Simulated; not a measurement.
Li:
```yaml
crystal:
  lattice:
    - [3.05328, 0.00000, 0.00000]
    - [-1.52664, 2.64422, 0.00000]
    - [0.00000, 0.00000, 5.00314]
  atoms:
    - { symbol: Li, position: [0.33333, 0.66667, 0.25000] }
    - { symbol: Li, position: [0.66667, 0.33333, 0.75000] }
```

Relaxed with PBEsol.

**Question.** Decompose the optical modes at the zone centre into irreducible representations, and say which are infrared and Raman allowed.

**Answer.** Point group 6/mmm: Γ_opt = B1g + E2g. Infrared: none. Raman: E2g.

**Question.** Assign frequencies (DFPT, PBEsol (plane waves, PAW)).

**Answer.** E2g 121, B1g 319 cm⁻¹.

Subscripts of B labels follow the axes of the standard setting.

Space group P6_3/mmc (hcp (Mg type)). The workflow started from a Materials Project entry (that database holds measured and hypothetical structures alike); the Crystallography Open Database files this formula in space group No. 194, but the cells were not matched. It is not the phase usual at ambient conditions (space group No. 229). Symmetry was held in the PBEsol relaxation; of distortions, only those at the zone centre were tested. As this level gives no gap, phonon frequencies hold no LO–TO term and depend on the k-mesh and smearing (Fermi–Dirac, 0.1 eV here).

Potentials: the earlier of the program's two PAW sets. The files were generated under PBE; for other functionals the program regenerates the frozen cores, and for LDA and PBEsol the local potential too.
